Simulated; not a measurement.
MoS2 (3R-MoS2 type, space group R3m)

```
CELL_PARAMETERS angstrom
      1.57661     0.91026     5.99789
     -1.57661     0.91026     5.99789
      0.00000    -1.82051     5.99789
ATOMIC_POSITIONS crystal
  Mo 0.00002 0.00002 0.00002
  S  0.75353 0.75353 0.75353
  S  0.57975 0.57975 0.57975
```

Scan: atom 1 (Mo, nearest neighbour S at 2.399 Å; its periodic images, 3.15 Å or more away, move with it) is displaced along Cartesian [111], direction (0.577, 0.577, 0.577) in Cartesian axes, by s. The other atoms stay.

Calculation: PBE-D3(BJ) (plane waves to 420 eV, PAW, scalar-relativistic). k mesh 10×10×10 (Γ-centred), Fermi-Dirac smearing 0.05 eV. The energy includes the smearing's −TS. MoS2 is run without spin polarisation. MoS2 was relaxed with its symmetry unable to fall. The PAW data are the program's earlier set. This is one of several known forms of MoS2; the measured ambient cells at hand have space group No. 194. ΔE is measured from the undisplaced structure.

Problem. Predict the ΔE (eV/cell) at s (Å) = -0.240, -0.192, -0.096, 0.048, 0.096, 0.144, 0.192, 0.240.

Solution. 
| s (Å) | ΔE (eV/cell) |
|---|---|
| -0.240 | 0.675 |
| -0.192 | 0.433 |
| -0.096 | 0.109 |
| 0.048 | 0.027 |
| 0.096 | 0.110 |
| 0.144 | 0.248 |
| 0.192 | 0.443 |
| 0.240 | 0.697 |

(For displaced atoms, the force is minus the slope of the energy, and its curvature is a force constant, which sets phonon frequencies.)
